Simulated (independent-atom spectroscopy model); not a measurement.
## KRb₂SiF₇: ion backscattering

Material: KRb₂SiF₇, density 3.329 g/cm³ (from a DFT-relaxed cell). Calculated for a thin film: kinematic factor at the mean atomic weight, Rutherford cross section in the laboratory frame with L'Ecuyer screening, area = atoms × cross section. Energy loss, isotope splitting and nuclear resonances are left out, resolution is ideal, and atoms about as light as the ion give no peak.

Conditions: 2.3 MeV ⁴He ions, scattering angle 165°.

| energy (keV) | assignment | relative intensity | kinematic factor | cross section (b/sr) |
| --- | --- | --- | --- | --- |
| 992 | F | 19.1 | 0.4312 | 0.0752 |
| 1308 | Si | 6.9 | 0.5688 | 0.191 |
| 1536 | K | 13.0 | 0.6677 | 0.358 |
| 1913 | Rb | 100.0 | 0.8317 | 1.37 |

Question: How do the shares of the listed intensity compare with the atomic fractions?

Answer: Rb: 71.9 % of the intensity, 18.2 % of the atoms; F: 13.8 % of the intensity, 63.6 % of the atoms; K: 9.4 % of the intensity, 9.1 % of the atoms; Si: 5.0 % of the intensity, 9.1 % of the atoms. The Rutherford cross section grows roughly as Z².
